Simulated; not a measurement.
Method: DFT PBE, scalar-relativistic, plane waves, PAW. Settings: cutoff 420 eV, Γ-centred meshes spaced at most about 0.3 Å⁻¹, and about 0.25 Å⁻¹ or finer for metals (2π included), Gaussian smearing. No spin polarisation.

All energies are static (0 K, no zero-point motion).

Two forms of B2Se3 were relaxed alike.

1. Space group R-3m (No. 166), trigonal, a = 3.250 Å, c = 29.639 Å. B has 3 Se at 2.14 Å and 3 Se at 2.55 Å; Se on a site of symmetry -3m is surrounded by 6 B at 2.55 Å; around Se on a site of symmetry 3m lie 3 B at 2.14 Å.

2. Space group P-3m1 (No. 164), trigonal, a = 3.557 Å, c = 8.464 Å. B is surrounded by 4 Se at 2.12–2.15 Å, 3 B at 2.54 Å, 6 B at 3.56 Å and 12 Se at 4.04–4.16 Å; Se on a site of symmetry -3m has 12 Se at 3.52–3.56 Å and 6 B at 4.04 Å (long contacts); Se on a site of symmetry 3m is surrounded by 4 B at 2.12–2.15 Å and 12 Se at 3.43–3.56 Å.

Question: Which is lower in energy, and by how much?

Answer: Cell 1 is lower, by 0.33 eV/atom. Cell 1 has space group R-3m (No. 166), 18.1 Å³/atom and no gap on its mesh; cell 2 has space group P-3m1 (No. 164), 18.6 Å³/atom and no gap. Counting Se atoms around B (those within 1.25 times the shortest such distance or 1.15 times the sum of covalent radii; a plus sign parts nearer from farther groups), cell 1 has B 3+3 and cell 2 has B 4. Even the lower one lies +0.46 eV/atom against the reference forms of the elements (uncorrected), so neither is stable at this level. Both come from invented guesses.

No dispersion correction is applied, so the spacing and binding between layers, chains or molecules are poorly described (R-3m, P-3m1), and this can change margins and order among such cells. Cells relaxed within their symmetry can be saddle points.
